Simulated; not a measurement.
## A plane-wave run on ThGeO4

Input file of the program:

```yaml
crystal:
  lattice:
    - [-3.58658927, 3.58658927, 3.24380459]
    - [3.58658927, -3.58658927, 3.24380459]
    - [3.58658927, 3.58658927, -3.24380459]
  atoms:
    - { symbol: Ge, position: [0.5, 0.5, 0.0] }
    - { symbol: Ge, position: [0.25, 0.75, 0.5] }
    - { symbol: Th, position: [0.0, 0.0, 0.0] }
    - { symbol: Th, position: [0.75, 0.25, 0.5] }
    - { symbol: O, position: [0.5017, 0.3214, 0.1803] }
    - { symbol: O, position: [0.0714, 0.3911, 0.3197] }
    - { symbol: O, position: [0.1411, 0.3214, 0.8197] }
    - { symbol: O, position: [0.0714, 0.7517, 0.6803] }
    - { symbol: O, position: [0.2483, 0.9286, 0.3197] }
    - { symbol: O, position: [0.6786, 0.4983, 0.8197] }
    - { symbol: O, position: [0.6089, 0.9286, 0.6803] }
    - { symbol: O, position: [0.6786, 0.8589, 0.1803] }
  symmetry: { tolerance: 0.0003 }
kpoints:
  mp_grid: { grid: [5, 5, 5], shift: [0, 0, 0] }
  band_path:
    path:
      - [0.0, 0.0, 0.0]
      - [0.0, 0.0, 0.5]
      - [-0.5, 0.5, 0.5]
      - [0.0, 0.0, 0.0]
      - [0.4544966, 0.4544966, -0.4544966]
      - [-0.4544966, 0.5455034, 0.4544966]
      - [-0.5, 0.5, 0.5]
      - [0.0, 0.0, 0.5]
      - [0.25, 0.25, 0.25]
      - [0.0, 0.5, 0.0]
      - [0.0, 0.0, 0.0]
    npoints: 6
magnetization:
  spin_polarized: false
scf:
  occupations: { method: fermi_dirac }
  lower_state_search: "off"
  max_iter: 200
hamiltonian:
  pseudopotentials: { kind: paw }
  xc: lda
basis:
  ecutwfc: 420
  fft_grid_basis: typed
output:
  forces: true
  stress: true
  eigenvalues: true
  bader: true
  populations: true
  elf: true
  write_potential: true
  volumetric_format: npy
  dos:
    e_range: [-12, 8]
    de: 0.05
    projected: { site_lists: { Ge: [Ge], O: [O], Th: [Th] } }
checkpoint:
  read: saved_state
```

The saved state is an earlier solution for the same cell, perhaps on another mesh. 

Output (shortened):

```
SCF iter   1: F=—  Δρ=8.72e-4  dr2=2.96e-4
SCF iter   2: F=—  Δρ=4.56e-4  dr2=8.79e-5
SCF iter   3: F=—  Δρ=1.24e-4  dr2=2.06e-5
SCF iter   4: F=—  Δρ=3.48e-5  dr2=1.06e-6
SCF iter   5: F=-38632.1084 eV  Δρ=8.52e-6  dr2=8.33e-8
Free energy (F): -38632.1084 eV
Harris-Foulkes:  -38632.1084 eV  (|F-HF|=6.27e-8)
Internal energy: -38632.1084 eV  (E = F + TS)
E sigma→0 (E₀):  -38632.1084 eV
Fermi energy:    10.0329 eV
--- Per-component energies (eV) ---
  E_band       = -378.9420
  E_kinetic    = 2083.6482
  E_local      = -9141.6130  (includes V_loc(G=0)·N_el)
  E_nonlocal   = 1579.8095
  E_hartree    = 3692.5316
  E_xc         = -1506.3359
  E_vxc        = -1238.2525  (∫ρ·V_xc dr)
  E_paw        = -28452.9806  (= ΣΔE_a)
  E_vpaw       = -1047.6073  (= ΣTr[D̂ρ^β])
  E_aug_tail   = 0.0205  (compensation charges beyond the density's cutoff)
  E_ewald      = -6892.2624
  E_core_change = 5.0738  (= ΣΔE_core)
  E_smearing   =  0.0000  (= −TS)
--- Forces (eV/Å), atoms counted from 1 ---
  atom   1  Ge     0.0000     0.0000     0.0000
  atom   2  Ge     0.0000     0.0000     0.0000
  atom   3  Th     0.0000     0.0000     0.0000
  atom   4  Th     0.0000     0.0000     0.0000
  atom   5  O      0.0000     0.4929    -0.2650
  atom   6  O     -0.4929     0.0000    -0.2650
  atom   7  O      0.0000    -0.4929    -0.2650
  atom   8  O      0.4929     0.0000    -0.2650
  atom   9  O      0.0000    -0.4929     0.2650
  atom  10  O     -0.4929     0.0000     0.2650
  atom  11  O      0.0000     0.4929     0.2650
  atom  12  O      0.4929     0.0000     0.2650
--- Stress (GPa, compression-positive) ---
        1.2284       0.0000       0.0000
        0.0000       1.2284       0.0000
        0.0000       0.0000       1.5046
  P = ⅓ Tr σ = 1.3205 GPa (13.205 kbar)
--- Löwdin populations: 12 sites ---
  site symbol       q [e]
     0     Ge     12.5216
     1     Ge     12.5216
     2     Th     10.8543
     3     Th     10.8543
     4      O      6.6061
     5      O      6.6061
     6      O      6.6061
     7      O      6.6061
     8      O      6.6061
     9      O      6.6061
    10      O      6.6061
    11      O      6.6061
  spilling = 0.0040 (of n_electrons = 100.0000)
--- Bader charges: 12 sites ---
  site symbol  charge [e]  shift [e]
     0     Ge      2.3339     0.0282
     1     Ge      2.3340     0.0282
     2     Th      2.7676     0.0008
     3     Th      2.7675     0.0008
     4      O     -1.2754     0.0069
     5      O     -1.2754     0.0069
     6      O     -1.2754     0.0069
     7      O     -1.2754     0.0069
     8      O     -1.2754     0.0069
     9      O     -1.2754     0.0069
    10      O     -1.2754     0.0069
    11      O     -1.2754     0.0069
```

Origin: a database entry at a rescaled volume.

Run time: the run behind this (12 atoms in its input) needed 2.4 min of wall time on one thread (processor not recorded). The program was a development build.
